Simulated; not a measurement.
The relaxed structure here is a generated cell of Be: the first start was made by placing the elements on the sites of a structure type, and the end was not matched to a known phase here, so it may be hypothetical. Known forms of Be include space group No. 194.

A relaxed structure of Be. Space group Fm-3m (No. 225), fcc (Cu type). Calculation: PBE (plane waves to 420 eV, PAW, scalar-relativistic).

Space group Fm-3m (No. 225); a = b = c = 3.158 Å, α = β = γ = 90.00°

```csv
atom,site,symmetry,x,y,z
Be,4a,m-3m,0.0000,0.0000,0.0000
```
(The calculation used a cell of 1 atom; values per cell refer to that cell.)

| Property | Value |
|---|---|
| Volume per atom | 7.87 Å³ |
| Band gap | no gap (metallic) |
| Density of states at the Fermi level | about 0.14 states/eV/atom (0.05 eV Fermi–Dirac broadening, 25×25×25 k-mesh) |
| Shortest distances | Be–Be 2.23 Å |
| k-mesh | 25×25×25 |

No spin polarisation in the result.

The run could not lose the symmetry of its start, so the end can be a saddle point.

It was reached from a disturbed copy of a P6/mmm (No. 191) cell (AFLOW prototype A_hP1_191_a (A_f, as in Sn)), against which it lies -0.42 eV/atom.
